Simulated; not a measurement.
## Energy landscape of HfSiO4

7 relaxations of HfSiO4 ended in 5 distinct structures. Computed with PBEsol (plane waves to 420 eV, PAW, scalar-relativistic).

```tsv
#	space group	Pearson	type	E − E(lowest) (eV/atom)	V (Å³/atom)	gap (eV, no SOC)	runs ending here	spin order
1	I4₁/amd	tI24	AFLOW prototype A4BC_tI24_141_h_b_a (as in ZrSiO4)	0.000	10.77	5.39	3	non-magnetic
2	F-43m	cF24	–	0.199	23.03	4.90	1	non-magnetic
3	Cmmm	oS12	–	1.260	15.66	0.34	1	non-magnetic
4	P6mm	hP6	–	2.02	17.01	0.00	1	ferromagnetic
5	P6/mmm	hP6	–	2.59	10.01	0.00	1	non-magnetic
```

I4₁/amd, tI24, AFLOW prototype A4BC_tI24_141_h_b_a (as in ZrSiO4), non-magnetic is the lowest of the structures calculated here.

Space group I4₁/amd, origin choice 1 (No. 141); a = b = 6.5821 Å, c = 5.9661 Å, α = β = γ = 90.00°

```tsv
atom	site	symmetry	x	y	z
O	16h	.m.	0.3152	0.0000	0.0681
Si	4b	-4m2	0.0000	0.0000	0.5000
Hf	4a	-4m2	0.0000	0.0000	0.0000
```
(The calculation used a cell of 12 atoms; values per cell refer to that cell.)

1 run with a doubtful electronic state, a coarser numerical grid, an end not at rest or a source that can't be used is left out. 3 generated cells of layers, chains or molecules, poorly bound without dispersion, are left out. Each run could gain symmetry but not lose that of its start, so entries can be saddle points. Structure 1 is of the zircon type, that of the mineral hafnon (HfSiO4). The others are hypothetical, from generated cells (placed on structure types or drawn at random). Each structure is listed in the lowest spin state found for it. Energies are at zero temperature and pressure, without zero-point motion. Spin states reached: non-magnetic, ferromagnetic; non-magnetic ones ran without spin or lost their moments; spin orders were not searched systematically. The d or f electrons are treated with no Hubbard U. Gaps of cells over 8 atoms come from the SCF mesh and high-symmetry points alone.
